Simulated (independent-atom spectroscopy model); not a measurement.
Model calculation of the angle-resolved photoelectron peak ratio of a uniform film on a substrate, with effective attenuation lengths from TPP-2M inelastic mean free paths (nominal band gaps) corrected for elastic scattering by the single-scattering albedo, Dirac-Hartree-Slater cross sections, magic-angle geometry in the dipole approximation. Angles are from the surface normal. Film ZrN (6.4 g/cm³) on InP (4.81 g/cm³), photon energy 5414.7 eV, peaks Zr 2p3/2 (film) and In 2p3/2 (substrate).

Attenuation lengths: 4.17 nm for the film peak in the film, 2.38 nm for the substrate peak in the film and 2.98 nm in the substrate.

**Question.** The model is R = R∞·[1 − exp(−d/(L_f cos θ))]/exp(−d/(L_s cos θ)), with L_f and L_s the lengths of the film and substrate peaks in the film, and R∞ = 1.112 the ratio of the two bulk signals. How thick is the film?

```
emission angle (°)  film/substrate ratio
                 0                  22.7
                10                  23.9
                20                  28.4
                30                  38.9
                40                  65.0
                45                  93.6
                50                   150
                55                   278
```

**Answer.** d = 7.6 nm. At normal emission 1 − exp(−d/L_f) = 0.838 and exp(−d/L_s) = 0.0412, which gives R ≈ 22.7.
